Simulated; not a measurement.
Given:

Starting cell, ZrN (rock salt):

```
ZrN
1.0
    0.00000     2.29307     2.29307
    2.29307     0.00000     2.29307
    2.29307     2.29307     0.00000
N Zr
1 1
Direct
  0.00000   0.00000   0.00000
  0.50000   0.50000   0.50000
```

Scan: atom 1 (N, nearest neighbour Zr at 2.293 Å; its periodic images, 3.2 Å or more away, move with it) is displaced along Cartesian x, direction (1.000, 0.000, 0.000) in Cartesian axes, by s. The other atoms stay.

Calculation: r2SCAN (plane waves to 500 eV, PAW, scalar-relativistic). k mesh 14×14×14 (Γ-centred), Fermi-Dirac smearing 0.05 eV. The energy includes the smearing's −TS. Left out: 4 of 11 points, with atoms too close for the PAW data. With partly filled bands, energies and forces of such displacements shift with the k mesh and the smearing. ZrN is run without spin polarisation. ZrN was relaxed with its symmetry unable to fall. The zero of ΔE is the undisplaced structure.

The scan covers s from -0.414 to 0.414 Å in 7 points.

Task: Is the energy the same for equal positive and negative displacements?

Result: Even: the same for both signs. With its periodic images moving along, the atom's site symmetry in this cell is m-3m.

Task: What force acts on the atom along the line at s = -0.414 Å?

Result: 5.32 eV/Å.

Task: What is the force constant k = d²E/ds² of this move at s = 0?

Result: 10.4 eV/Å².

Task: With two atoms in the cell this is the zone-centre optical mode. What wavenumber follows?

Result: 482 cm⁻¹.

(A displaced cell: forces are minus the slopes of the energy, force constants its curvatures, and phonons follow from these.)
